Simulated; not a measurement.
**How much do the gradients of SrCl2 with an Sr vacancy depend on the method?**

Cell: a supercell of SrCl2 (fluorite type, Fm-3m) built from an entry of the Crystallography Open Database (COD), with the ions relaxed around the defect (PBE).

Space group Fm-3m (No. 225); a = 13.9420 Å.

| site | Wyckoff | site symmetry | x | y | z |
| --- | --- | --- | --- | --- | --- |
| Sr1 | 24d | m.mm | 0.2500 | 0.2500 | 0.0000 |
| Sr7 | 4b | m-3m | 0.5000 | 0.5000 | 0.5000 |
| Cl8 | 32f | .3m | 0.1322 | 0.1322 | 0.1322 |
| Cl11 | 32f | .3m | 0.6223 | 0.3777 | 0.3777 |

One atom of each set is listed; the run and its k-mesh use a cell of 23 atoms with edges of 9.86, 9.86, 9.86 Å.

First run. Method: Kohn–Sham DFT, PBE, plane waves and PAW, scalar-relativistic, 420 eV cutoff, Γ-centred 3×3×3 k-points, Fermi–Dirac smearing 0.01 eV, cell charge -2.

| site | V_zz (10²¹ V/m²) | η |
| --- | --- | --- |
| Sr1 | 2.57 | 0.04 |
| Cl8 | -3.82 | 0.00 |
| Cl11 | -0.49 | 0.00 |

Second run. The same atoms and settings, except that the functional is r2SCAN and the cutoff is 500 eV.

Problem. Given the first result, estimate the second.

Solution. 

```csv
site,V_zz,η,change of V_zz
Sr1,2.62,0.07,+0.05
Cl8,-3.35,0.00,+0.47
Cl11,-0.59,0.00,-0.10
```

The largest change of V_zz is on Cl8, from -3.82 to -3.35. In per cent, |V_zz| changes by +2 on Sr, -12 on Cl (all sites that start above 0.5). Sites without a gradient aren't listed.

The defect repeats with the cell of 23 atoms, so it feels its images: sites between two images don't show the values beside a lone defect, and zeros or small values of η there can come from the images' arrangement. A uniform background compensates the cell's charge. Without spin–orbit coupling (the program notes it for Sr) the gradients can shift by some per cent, and by up to a factor of two, as the program warns.

Run times: of two timed runs behind this (inputs of 23 atoms), the shorter took 1.8 min of wall time and the longer 1.9 min, on one thread of Intel Xeon at 2.5 GHz (Skylake/Cascade Lake). Launch command: `dft run input.yaml --threads 1 --pin off --max-ram 3072MiB --backend cpu --events-out ev --progress --plain --runs-dir out`. The hosts were shared, and the program was a development build.
